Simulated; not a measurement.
Relaxed-ion elastic tensor of MoPd (CsCl type, space group No. 221) in GPa (Voigt order), DFT-PBEsol with PAW potentials; density 11.07 g/cm³, 15.18 Å³ per atom.

```tsv
	1	2	3	4	5	6
1	74.8	320	320	0.0	0.0	0.0
2	320	74.8	320	0.0	0.0	0.0
3	320	320	74.8	0.0	0.0	0.0
4	0.0	0.0	0.0	110	0.0	0.0
5	0.0	0.0	0.0	0.0	110	0.0
6	0.0	0.0	0.0	0.0	0.0	110
```

**Question.** Is the crystal mechanically stable?

**Answer.** No: the smallest eigenvalue of C is -245 GPa.

Space group Pm-3m (CsCl type). The start of the workflow was typed in or built on a structure type; neither database checked (COD, Materials Project) lists it. Whether it is the stable phase at ambient conditions was not checked. The cell was relaxed with PBEsol under the symmetry of its start. At this level the phase is mechanically unstable. The run is not spin-polarised. Its formation energy is positive at this level, so the cell may be metastable or incomplete. As this level gives no gap, shear constants depend on the k-mesh and smearing (Fermi–Dirac, 0.1 eV here).

Potentials: the earlier of the program's two PAW sets. The files were generated under PBE; for other functionals the program regenerates the frozen cores, and for LDA and PBEsol the local potential too.
